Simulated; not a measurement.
Level of theory: DFT, PBEsol, scalar-relativistic, collinear spin; plane waves to 420 eV with PAW datasets, 10×10×10 k-mesh, Gaussian smearing of 0.05 eV. The datasets are the program's generated set soft_2.

A crystal of composition XB, relaxed at this level of theory, gives this pattern between 10° and 80°.

Cu Kα1 powder pattern (kinematic, no thermal factors).
2θ (°) (relative intensity): 29.85 (100), 34.61 (60), 49.75 (44), 59.10 (47), 62.02 (15), 73.00 (7)

Problem. Which lattice and cell does the pattern come from?

Solution. Cubic, space group Fm-3m (No. 225), a = 5.180 Å, b = 5.180 Å, c = 5.180 Å, α = 90.00°, β = 90.00°, γ = 90.00°. The line positions fix the lattice at most, not the space group, and lines under 1 % of the strongest aren't listed; this is the group of the computed cell.

A compound XB has these computed properties.

```json
{"Band gap": "zero (metallic)", "Density of states at the Fermi level": "1.9 states/(eV·atom)", "Magnetic state": "non-magnetic (the starting moments died out)", "Site spin moments": "none", "f electrons (orthogonalised atomic orbitals)": "X 1.37", "Formation energy from the elements (0 K, uncorrected)": "0.05 eV/atom (unstable against the elements)"}
```

Sites: X on 4b, B on 4a.

Problem. Which element is X?
A. Bi
B. Ac
C. Th
D. Pa

Solution. D. X is Pa, so the compound is PaB.

The start was a prototype's sites filled with these elements, not a measured cell.

For elements this heavy, spin–orbit coupling would shift levels and gaps; it isn't included here. The starting moments died out; a magnetic state reached from other starts isn't excluded.

Run times: 5 of the runs behind this (inputs of 2 atoms) took 4 to 4.3 s of wall time each (median 4.2 s), on 4 threads (processor not recorded). The program was a development build.
